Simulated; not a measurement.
**Cs2Au and its competing phases**

All numbers below come from an electronic-structure code, DFT PBE, scalar-relativistic, plane waves, PAW. All cells share a 420 eV cutoff and Γ-centred k meshes spaced at most about 0.3 Å⁻¹ (about 0.25 or finer for metals, 2π included). No spin polarisation.

Energies over the elements count from the elements' standard structures at the same level, with no fitted energy shifts.

Temperature and zero-point effects are left out. Spin–orbit coupling, which can matter for Au, is left out.

The competitors are the elements and 1 reference phase of this chemical system (from databases or known types: CsAu), relaxed at the same level; other known phases may be missing.

The candidate was reached from: HfB2 type (P6/mmm).

Space group P6/mmm (No. 191). a = 6.382 Å, b = 6.382 Å, c = 4.284 Å, α = 90.00°, β = 90.00°, γ = 120.00°
```tsv
atom	site	symmetry	x	y	z
Cs	2d	-6m2	0.3333	0.6667	0.5000
Au	1a	6/mmm	0.0000	0.0000	0.0000
```

Problem. Is it stable, and against what?

Solution. Not stable. Its formation energy is 0.057 eV/atom. The lowest competing mixture at this composition is this:

```
phase      space group   source  share of atoms  ΔE_f (eV/atom)
   Cs                -  element          0.3333         -0.0025
 CsAu  Pm-3m (No. 221)      COD          0.6667          -0.321
```

The lowest database cell of Cs (-0.0025) lies slightly below the reference, hence the non-zero entry.

The mixture lies at -0.215 eV/atom, and the candidate lies 0.27 eV/atom above it. The candidate matches no cell in the subsets of the Crystallography Open Database and the Materials Project at hand. A phase this far over the hull is unlikely to be made.
